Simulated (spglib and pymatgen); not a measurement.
# ZnPt structure problem

The cell below is in an arbitrary setting: basis, origin, orientation and order of atoms are not standard.

```xyz
4
Lattice="-4.2392 -2.9892 1.2494 -2.5946 0.5457 2.2765 -2.1423 1.8339 -2.8813" Properties=species:S:1:pos:R:3 pbc="T T T"
Pt    -5.7146    -1.3115     2.8287
Pt    -3.3689     0.8272    -0.3749
Zn    -5.4885    -0.6674     0.2498
Zn    -3.5950     0.1831     2.2040
```

Question: Reduce this cell to its standard setting and name the space group.

Answer: Tetragonal, point group 4/mmm, Pearson symbol tP2; the primitive cell holds 2 atoms. Sites, in one of the equivalent choices of origin:

Space group P4/mmm (No. 123); a = 2.8509 Å, b = 2.8509 Å, c = 3.4946 Å, α = 90.00°, β = 90.00°, γ = 90.00°

```tsv
atom	site	symmetry	x	y	z
Zn	1d	4/mmm	0.5000	0.5000	0.5000
Pt	1a	4/mmm	0.0000	0.0000	0.0000
```

Coordinates from mp-894 of the Materials Project (computed, not measured). Analysis: spglib and pymatgen, 0.01 Å.
